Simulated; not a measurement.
**Cd₃Pd: what symmetry allows forces and stress to be**

```yaml
crystal:
  lattice:
    - [4.18352, 0.25251, 0.25251]
    - [0.25251, 4.18352, -0.25251]
    - [0.25251, -0.25251, 4.18352]
  atoms:
    - { symbol: Cd, position: [0.00000, 0.52910, 0.47090] }
    - { symbol: Cd, position: [0.52910, 0.00000, 0.52910] }
    - { symbol: Cd, position: [0.47090, 0.47090, 0.00000] }
    - { symbol: Pd, position: [0.00000, 0.00000, 0.00000] }
```

Method: DFT PBEsol, scalar-relativistic, plane waves, PAW.

Settings: cutoff 420 eV, Γ-centred mesh 9×9×9 on the computed 4-atom cell, Gaussian smearing of 0.10 eV; no spin polarisation.

This distorted cell has space group R32, with 6 operations.

Without a calculation: in which directions can each atom feel a force?

A force must be left unchanged by every operation that keeps its atom in place, so it lies in the space that those operations leave fixed. Atoms that the group maps onto each other feel forces of one size.
```csv
atom,site symmetry,operations at the site,equivalent to atom,allowed force (Cartesian)
Cd1,.2,2,1,"along (0.00, 0.71, -0.71)"
Cd2,.2,2,1,"along (0.71, 0.00, 0.71)"
Cd3,.2,2,1,"along (0.71, 0.71, 0.00)"
Pd4,32,6,4,none
```

That leaves 1 independent force component of 12. A relaxation in this cell that keeps the symmetry moves the atoms in these directions alone.

And the stress tensor?

It must be invariant under the point group, which leaves 2 independent components: xx = yy, xx = zz, yy = zz, xz = xy. Further linear relations between components hold in this frame.

Do the computed values obey this?

Yes. Forces (eV/Å):
```
Cd1  0.000 -0.854  0.854
Cd2 -0.854  0.000 -0.854
Cd3  0.854  0.854  0.000
Pd4  0.000  0.000  0.000
```

Stress (GPa, compression positive, xx yy zz yz xz xy): 5.72 5.72 5.72 6.07 -6.07 -6.07. The program imposes the same operations on density, forces and stress, so this confirms the analysis and is no independent test of the calculation.

Timing: the PBEsol single point behind this (4 atoms in its input) took 47 s of wall time on one thread (processor not recorded). Launch command: `dft run input.yaml --threads 1 --pin off --max-ram 1331MiB --backend cpu --events-out ev --progress --plain --runs-dir out`. The program was a development build.
